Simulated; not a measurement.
Density of states of a Al$_{3}$Ni$_{5}$ cell (a crystal with Al and Ni atoms exchanged, relaxed), per eV and atom, broadened by Gaussian smearing of width 0.1 eV and averaged over bins of 0.2 eV, from 8 eV under the Fermi level at most up to where the solved bands end.

The calculation used DFT PBE, scalar-relativistic, plane waves, PAW.

Cutoff 420 eV; k points 7×6×7 on the computed 16-atom cell (Γ-centred); Gaussian smearing, width 0.10 eV; no spin polarisation.

```xyz
16
Lattice="3.6885 -3.5168 -3.6871 3.6885 3.5168 3.6871 -3.6885 -3.5168 3.6871" Properties=species:S:1:pos:R:3 pbc="T T T"
Al    3.7433   -0.0067   -0.0034
Al    3.4025   -0.0067    3.6837
Ni    3.7362   -1.6483    1.8492
Ni    0.0477   -5.1650    1.8311
Ni    3.7362    1.6350    1.8492
Ni    0.0477   -1.8818    1.8311
Ni    3.5679   -3.5234   -0.0034
Ni    0.0269   -0.0067   -0.0034
Ni    5.4745   -1.7498   -0.0034
Al   -1.9001   -1.8403    3.6837
Ni    1.7861   -1.7803    3.6837
Al    1.7884   -1.6898   -0.0034
Ni    1.7718   -0.0067    1.8135
Ni    1.7718   -0.0067    5.5539
Al    2.0786   -3.5234   -1.9583
Al    2.0786   -3.5234    1.9515
```

```
E − E_F (eV) total Ni 3d Al 3p Ni 4s Al 3s
       -7.95  0.126  0.005  0.050  0.030  0.039
       -7.75  0.154  0.007  0.062  0.037  0.046
       -7.55  0.149  0.008  0.060  0.033  0.045
       -7.35  0.169  0.010  0.069  0.039  0.048
       -7.15  0.173  0.012  0.071  0.037  0.050
       -6.95  0.162  0.013  0.067  0.033  0.047
       -6.75  0.201  0.018  0.079  0.042  0.059
       -6.55  0.226  0.024  0.082  0.044  0.073
       -6.35  0.205  0.025  0.073  0.038  0.066
       -6.15  0.221  0.031  0.083  0.038  0.065
       -5.95  0.186  0.030  0.072  0.032  0.049
       -5.75  0.227  0.040  0.091  0.045  0.047
       -5.55  0.240  0.047  0.097  0.044  0.048
       -5.35  0.261  0.057  0.106  0.049  0.045
       -5.15  0.343  0.084  0.134  0.066  0.054
       -4.95  0.302  0.087  0.113  0.051  0.048
       -4.75  0.333  0.110  0.118  0.059  0.041
       -4.55  0.451  0.176  0.145  0.073  0.051
       -4.35  0.419  0.184  0.126  0.063  0.040
       -4.15  0.446  0.212  0.131  0.058  0.038
       -3.95  0.536  0.293  0.132  0.070  0.034
       -3.75  0.720  0.444  0.147  0.084  0.034
       -3.55  0.967  0.659  0.182  0.083  0.028
       -3.35  0.989  0.717  0.159  0.075  0.022
       -3.15  1.066  0.850  0.126  0.058  0.014
       -2.95  1.521  1.267  0.163  0.045  0.017
       -2.75  1.866  1.597  0.174  0.037  0.016
       -2.55  2.025  1.750  0.178  0.032  0.015
       -2.35  1.918  1.687  0.139  0.027  0.014
       -2.15  1.885  1.681  0.112  0.029  0.014
       -1.95  1.800  1.626  0.093  0.026  0.016
       -1.75  1.969  1.811  0.086  0.026  0.013
       -1.55  2.208  2.062  0.079  0.024  0.013
       -1.35  2.140  2.017  0.064  0.018  0.013
       -1.15  2.035  1.907  0.065  0.019  0.015
       -0.95  1.904  1.767  0.068  0.024  0.020
       -0.75  1.980  1.858  0.063  0.023  0.015
       -0.55  1.585  1.459  0.062  0.025  0.019
       -0.35  0.856  0.733  0.062  0.021  0.024
       -0.15  0.613  0.471  0.085  0.021  0.020
        0.05  0.543  0.384  0.100  0.024  0.018
        0.25  0.518  0.335  0.115  0.029  0.021
        0.45  0.478  0.277  0.128  0.030  0.022
        0.65  0.418  0.216  0.126  0.030  0.022
        0.85  0.363  0.172  0.116  0.029  0.023
        1.05  0.330  0.137  0.115  0.029  0.021
        1.25  0.363  0.135  0.138  0.031  0.024
        1.45  0.279  0.093  0.110  0.024  0.022
```

The columns after the total are the largest Löwdin projections on the valence shells of the potentials, so they needn't add up, and the weight of a shell that a potential lacks goes to other orbitals. The cell has no gap on the mesh.

Cost: 2 runs of about 23 core-minutes in all (earlier runs that led there not counted), on Intel Xeon Processor @ 2.50GHz (Skylake/Cascade Lake) (shared hosts).